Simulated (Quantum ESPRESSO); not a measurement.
**An isovalent swap in CO$_{2}$: field gradients**

Host, cell and atoms relaxed with PBE and no dispersion term (field gradients by PBE PAW (JTH datasets; density from pw.x of a modified build of Quantum ESPRESSO, gradients reconstructed from it by a script), 22.5 Ha, k-mesh 4×4×4 through Γ):

```
site                            site symmetry  Vzz (a.u.)   η_Q  ∣C_Q∣ (MHz)
------------------------------  -------------  ----------  ----  -----------
C (atoms 1, 2, 3, 4)                       -3      -0.514  0.00            –
O (atoms 5, 6, 7, 8, 9, 10, …)              3       0.723  0.00   4.35 (¹⁷O)
```

Its cell: a = b = c = 5.884 Å, α = β = γ = 90.00°.

Changed cell (atom 5 is the new one; 22.5 Ha, k-mesh 4×4×4 through Γ):

```
C4O7S
1.0
    6.00939     0.01953     0.01953
    0.01953     6.00939     0.01953
    0.01953     0.01953     6.00939
C S O
4 1 7
Cartesian
 -0.14082  -0.14082  -0.14082
  3.05313  -0.00106   3.06791
  3.06791   3.05313  -0.00106
 -0.00106   3.06791   3.05313
  0.75722   0.75722   0.75722
  5.23198   5.23198   5.23198
  2.41432   5.27146   3.71311
  3.70067   0.73976   2.43455
  3.71311   2.41432   5.27146
  2.43455   3.70067   0.73976
  5.27146   3.71311   2.41432
  0.73976   2.43455   3.70067
```
The cell was made here from a computed Materials Project entry: one of 8 O replaced by S, cell and atoms relaxed (PBE without dispersion, pw.x of Quantum ESPRESSO, symmetry kept). The parent is CO2 in Pa-3; whether this form has been observed was not checked. The swapped cell is a model, not a known phase. Stability against distortions was not tested.

Quadrupole moments taken as inputs (sizes, barn, from the tables of PySCF and pymatgen): ¹⁷O 0.0256, ³³S 0.0678.

Convention: |Vzz| is the largest principal value, η_Q = (Vxx − Vyy)/Vzz, |C_Q| = |eQVzz/h|. Cores are frozen. Against all-electron runs on small test molecules, this scheme's |Vzz| missed by +9 % on C, −3 % on S, −2 to +6 % on O.

What do the sites of the changed cell show?


```csv
site,distance to atom 5 (Å),Vzz (a.u.),η_Q,∣C_Q∣ (MHz)
C1 (atom 1),1.56,-0.501,0.00,–
"C2 (atoms 2, 3, 4)",3.34,-0.513,0.01,–
S (atom 5),–,1.583,0.00,25.2
O1 (atom 6),2.73,0.346,0.00,2.08
"O2 (atoms 7, 9, 11)",3.68,0.718,0.02,4.32
"O3 (atoms 8, 10, 12)",3.39,0.718,0.04,4.32
```
The swap repeats in every cell, so this is an ordered compound and not a dilute impurity.
